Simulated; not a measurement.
A starting guess for an InAs/GaSb superlattice stacked along [001] (overall formula InGaSbAs, not the mixed alloy):

```xyz
16
Lattice="4.2971 0.0000 0.0000 0.0000 4.2971 0.0000 0.0000 0.0000 24.3080" Properties=species:S:1:pos:R:3 pbc="T T T"
In     0.0000     0.0000     0.0000
As     2.1485     0.0000     1.5102
In     2.1485     2.1485     3.0204
As     0.0000     2.1485     4.5307
In     0.0000     0.0000     6.0409
As     2.1485     0.0000     7.5511
In     2.1485     2.1485     9.0613
As     0.0000     2.1485    10.5716
Ga     0.0000     0.0000    12.0908
Sb     2.1485     0.0000    13.6191
Ga     2.1485     2.1485    15.1474
Sb     0.0000     2.1485    16.6757
Ga     0.0000     0.0000    18.2039
Sb     2.1485     0.0000    19.7322
Ga     2.1485     2.1485    21.2605
Sb     0.0000     2.1485    22.7888
```

What pressure and largest force component does the unnamed program at the r²SCAN level (PAW) find here?

1.6 GPa and 1.54 eV/Å.

Cell and atoms are relaxed under the start's symmetry. What changes?

The volume grows by 2.3 % and the energy changes by -21 meV/atom; space group Pmm2. Structure at the end of this first relaxation, on a coarse k-mesh:
```xyz
16
Lattice="4.3371 0.0000 0.0000 0.0000 4.3253 0.0000 0.0000 0.0000 24.4728" Properties=species:S:1:pos:R:3 pbc="T T T"
In     0.0000     0.0000     0.1009
As     2.1686     0.0000     1.6179
In     2.1686     2.1627     3.1510
As     0.0000     2.1627     4.6668
In     0.0000     0.0000     6.1948
As     2.1686     0.0000     7.7127
In     2.1686     2.1627     9.2371
As     0.0000     2.1627    10.7692
Ga     0.0000     0.0000    12.0887
Sb     2.1686     0.0000    13.6169
Ga     2.1686     2.1627    15.1483
Sb     0.0000     2.1627    16.6794
Ga     0.0000     0.0000    18.2167
Sb     2.1686     0.0000    19.7456
Ga     2.1686     2.1627    21.2883
Sb     0.0000     2.1627    22.8030
```

The start of the workflow was typed in or built on a structure type; neither database checked (COD, Materials Project) lists it. Whether it is the stable phase at ambient conditions was not checked. Symmetry was held in the r²SCAN relaxation; whether a distortion lowers the energy is not shown. Spin–orbit coupling is left out wherever it is not named.

Potentials: the earlier of the program's two PAW sets. The files were generated under PBE; for other functionals the program regenerates the frozen cores, and for LDA and PBEsol the local potential too.
